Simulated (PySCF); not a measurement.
**C5H3F7 (SMILES FC1CC(F)(F)C(F)(F)C1(F)F): properties at several levels of theory**

| quantity | value | level | conditions |
|---|---|---|---|
| dipole moment | 3.34 D | M06-2X/def2-SVP, PySCF | [1] |
| dipole moment | 2.80 D | PBE/def2-SVP, PySCF | [1] |
| highest occupied level | -10.91 eV | M06-2X/def2-SVP, PySCF | [1] |
| highest occupied level | -7.41 eV | PBE/def2-SVP, PySCF | [1] |
| mean static polarisability | 48.1 bohr³ | M06-2X/def2-SVP, PySCF | [1] |
| mean static polarisability | 50.8 bohr³ | PBE/def2-SVP, PySCF | [1] |
| orbital gap | 12.32 eV | M06-2X/def2-SVP, PySCF | [1] |
| orbital gap | 6.84 eV | PBE/def2-SVP, PySCF | [1] |

[1] gas phase, geometry PBE0-D3(BJ)/def2-SVP.

Levels differ between rows, so values are not all on one footing.
